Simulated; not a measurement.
Li$_{3}$In$_{2}$ in space group R-3m (No. 166; Li on 3a, Li on 6c, In on 6c) under volume change, plane-wave PAW r²SCAN, shape and atoms relaxed at each volume.

```
V (Å³/atom)  E − E(relaxed) (meV/atom)  P (GPa)
-----------  -------------------------  -------
17.241                            19.1     3.88
17.810                             [?]      [?]
18.378                             1.9     1.10
18.947                             0.0     0.00
19.515                             1.7    -0.94
20.083                             [?]      [?]
20.652                            14.0    -2.44
```

Task: Complete the blanks.

Result: 
- 20.083, E − E(relaxed) (meV/atom): 6.5
- 20.083, P (GPa): -1.75
- 17.810, E − E(relaxed) (meV/atom): 8.0
- 17.810, P (GPa): 2.38

Task: What does a third-order Birch–Murnaghan fit give for V₀, B₀ and B′?

Result: V₀ = 18.95 Å³/atom, B₀ = 33.8 GPa, B′ = 4.1.

The workflow started from an entry of the Crystallography Open Database (COD). Whether it is the stable phase at ambient conditions was not checked. The r²SCAN relaxation kept the symmetry of its start; whether a distortion lowers the energy is not shown.

Potentials: the later of the program's two PAW sets.
